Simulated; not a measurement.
BeSe:
Space group F-43m (No. 216); a = b = c = 5.178 Å, α = β = γ = 90.00°

```tsv
atom	site	symmetry	x	y	z
Be	4b	-43m	0.5000	0.5000	0.5000
Se	4c	-43m	0.2500	0.2500	0.2500
```
(The calculation used a cell of 2 atoms; values per cell refer to that cell.)

Relaxed with PBE.

**Question.** Decompose the optical modes at the zone centre into irreducible representations, and say which are infrared and Raman allowed.

**Answer.** Point group -43m: Γ_opt = T2. Infrared: T2. Raman: T2.

**Question.** Assign frequencies (DFPT, the unnamed program at the PBE level (PAW); without the LO–TO term).

**Answer.** T2 492 cm⁻¹.

The PBE relaxation kept the symmetry of its start; phonons on a q-mesh show no instability. The volume moved by 28 % from the start of the relaxation.

Potentials: the later of the program's two PAW sets.
